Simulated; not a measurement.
The elements of this relaxed trial crystal are hidden behind letters.

```
lattice vectors (Å)
   0.0000    3.9768    6.8241
   2.2861    0.0000    6.8241
   2.2861    3.9768    0.0000
fractional positions
X 0.0000 0.0000 0.0000
Z 0.6678 0.3322 0.6678
Z 0.9989 0.6671 0.3329
Z 0.3329 0.0011 0.9989
Z 0.3322 0.6678 0.3322
Z 0.6671 0.9989 0.0011
Z 0.0011 0.3329 0.6671
Q 0.3334 0.3334 0.6666
Q 0.6666 0.6666 0.3334
```

Theory: DFT PBE, scalar-relativistic, plane waves, PAW. Cutoff 420 eV, Γ-centred 10×10×10 mesh (9-atom cell), Gaussian smearing of 0.10 eV, no spin polarisation.

- Space group: Fmmm (No. 69)
- Conventional cell: a = 4.572 Å, b = 7.954 Å, c = 13.648 Å
- Volume per atom: 13.79 Å³
- Density: 5.46 g/cm³
- Energy over the elements: −0.46 eV/atom
- Gap on the 10×10×10 mesh of the 9-atom cell: 0 eV (a metal)

Energies are uncorrected and count from the elements' standard states at the same level.

Question: X is a d-block element of period 4, Z is a p-block element of period 3 and Q is a d-block element of period 5. Which elements are they?

Answer: X = Ti, Z = Si, Q = Mo, so the formula is TiSi6Mo2. Density times volume gives a mean mass of 5.46 × 13.79/1.6605 = 45.3 u per atom, and this set has 45.4 u. Around Ti lie 10 Si at 2.63–2.65 Å and 4 Mo at 3.22 Å; Si on a site of symmetry m2m is surrounded by 5 Si at 2.63–2.67 Å, 2 Mo at 2.64 Å, 3 Ti at 2.64–2.65 Å and 4 Si at 3.23 Å; around Mo lie 10 Si at 2.63–2.66 Å, 2 Ti at 3.22 Å and 2 Mo at 3.23 Å; 1 more site not described. Other sets within the hints have nearly the same mass, so mass alone doesn't settle it; this one was computed.

A later test with randomly moved atoms came back to the same energy, though modes that don't fit the test's cell weren't probed.

Wall-clock times with 9 atoms in the input, where recorded: PBE single point (2 runs), 1.1 to 3.6 s each; PBE cell relaxation, 17 s. They ran on 4 threads of Intel Xeon 6975P-C (Granite Rapids). Launch command: `dft run input.yaml --threads 4 --pin off --max-ram 8192MiB --backend cpu --events-out ev --progress --plain --runs-dir out`. Each time covers all that its run computed. The hosts were shared, and the program was a development build.
